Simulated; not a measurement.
LuAlN₂:
```yaml
crystal:
  lattice:
    - [3.39801, 0.00000, 0.00000]
    - [-1.69901, 2.94276, 0.00000]
    - [0.00000, 0.00000, 5.34423]
  atoms:
    - { symbol: Lu, position: [0.33333, 0.66667, 0.99434] }
    - { symbol: N, position: [0.33333, 0.66667, 0.41375] }
    - { symbol: Al, position: [0.66667, 0.33333, 0.50641] }
    - { symbol: N, position: [0.66667, 0.33333, 0.85550] }
```

Relaxed with PBEsol. Independent-particle spectrum: no excitons, no local fields, no scissors shift; 0.1 eV broadening; ε₁ of the summed bands alone.

Q: Tabulate the dielectric function from plane-wave PAW PBEsol.

A: 

```tsv
E (eV)	ε₁ xx	ε₂ xx	ε₁ zz	ε₂ zz
0.0	6.51	0.00	6.03	0.00
0.5	6.55	0.00	6.07	0.00
1.0	6.69	0.00	6.18	0.00
1.5	6.95	0.00	6.39	0.00
2.0	7.38	0.00	6.73	0.00
2.5	8.17	0.00	7.33	0.00
3.0	10.63	0.35	8.48	0.45
3.5	9.92	4.58	10.78	1.76
4.0	7.67	4.71	7.44	5.47
4.5	8.83	6.31	6.91	4.99
5.0	8.95	9.05	9.33	6.22
5.5	3.56	7.89	4.21	4.88
6.0	6.29	6.89	7.01	6.29
6.5	2.74	8.97	8.18	7.39
7.0	0.38	7.87	1.31	12.25
7.5	-0.14	7.06	-2.51	6.57
8.0	0.43	6.16	0.04	5.83
8.5	-0.12	4.87	-0.52	4.29
9.0	0.55	4.87	0.05	7.27
9.5	-0.89	4.58	-1.88	3.97
10.0	-0.38	3.77	-0.61	2.74
10.5	0.05	4.88	-0.19	4.21
11.0	-1.11	3.74	-0.83	2.99
11.5	-1.28	2.63	-0.53	2.85
12.0	-0.68	2.50	-0.89	2.09
```

Q: From ε at 4.2 eV (xx: 8.47 + 4.41i), find n, k, the normal reflectivity and the absorption coefficient.

A: n = 3.00, k = 0.735, R = 27 %, α = 2kE/ħc = 310000 cm⁻¹.

With all bands, ε∞ without local fields is 6.65 (xx = yy), 6.17 (zz). DFPT, with local fields, gives 6.16 (xx = yy), 5.75 (zz).

Space group P3m1. The start of the workflow was typed in or built on a structure type; neither database checked (COD, Materials Project) lists it. Whether it is the stable phase at ambient conditions was not checked. The cell was relaxed with PBEsol under the symmetry of its start; whether a distortion lowers the energy is not shown. Spin–orbit coupling is left out wherever it is not named.

Potentials: the earlier of the program's two PAW sets. The files were generated under PBE; for other functionals the program regenerates the frozen cores, and for LDA and PBEsol the local potential too.
